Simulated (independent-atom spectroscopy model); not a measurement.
## Electron backscattering and penetration of Li₅Fe₅Co₂O₁₂

Material: Li₅Fe₅Co₂O₁₂, density 4.575 g/cm³ (from a DFT-relaxed cell). Monte Carlo simulation with 6000 electron tracks, free-atom Dirac elastic cross sections and the Joy-Luo stopping power; no straggling, secondaries or channelling.

Beam tilt 0° from the normal.

```
beam (keV)  backscatter coefficient  mean exit energy / beam energy  depth holding 99 % of tracks (nm)  median deposition depth (nm)  radius holding 90 % of exits (nm)
         3                     0.21                            0.65                                 86                            29                                 45
         5                     0.21                            0.65                                190                            67                                110
        30                     0.20                            0.62                               3900                          1300                               2300
```

Run: 1.0 s of CPU time on 1 thread of Intel(R) Xeon(R) Processor @ 2.60GHz (shared host), peak memory 0.87 GiB.
